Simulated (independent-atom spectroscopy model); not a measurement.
X-ray reflectivity of B₄C / Au / MgF₂ / Ir / Si

Calculated: specular X-ray reflectivity by Parratt recursion with Névot-Croce roughness and Henke factors; no beam divergence or background; θ is the grazing angle of incidence, not 2θ. Photon energy 6930.3 eV; layers from the top.

```
layer  density (g/cm³)  thickness (nm)  roughness of its top (nm)
  B₄C             2.51            3.16                       0.65
   Au            19.01            41.4                       0.16
 MgF₂              2.7            2.21                       0.49
   Ir            21.59            34.1                       0.73
   Si             2.33       substrate                       0.76
```

(θ (°), log₁₀ R): (0.060, -0.01), (0.070, -0.01), (0.080, -0.01), (0.090, -0.01), (0.100, -0.01), (0.110, -0.01), (0.120, -0.01), (0.130, -0.01), (0.140, -0.01), (0.150, -0.02), (0.160, -0.02), (0.170, -0.02), (0.180, -0.02), (0.190, -0.02), (0.200, -0.02), (0.210, -0.02), (0.220, -0.03), (0.230, -0.03), (0.240, -0.03), (0.250, -0.03), (0.260, -0.03), (0.270, -0.03), (0.280, -0.04), (0.290, -0.04), (0.300, -0.04), (0.310, -0.04), (0.320, -0.04), (0.330, -0.05), (0.340, -0.05), (0.350, -0.05), (0.360, -0.05), (0.370, -0.06), (0.380, -0.06), (0.390, -0.06), (0.400, -0.07), (0.410, -0.07), (0.420, -0.08), (0.430, -0.08), (0.440, -0.08), (0.450, -0.09)

Away from its ends the grid shows no minima deeper than 0.02 in log₁₀ R, and log₁₀ R is -0.1 at 0.45°.
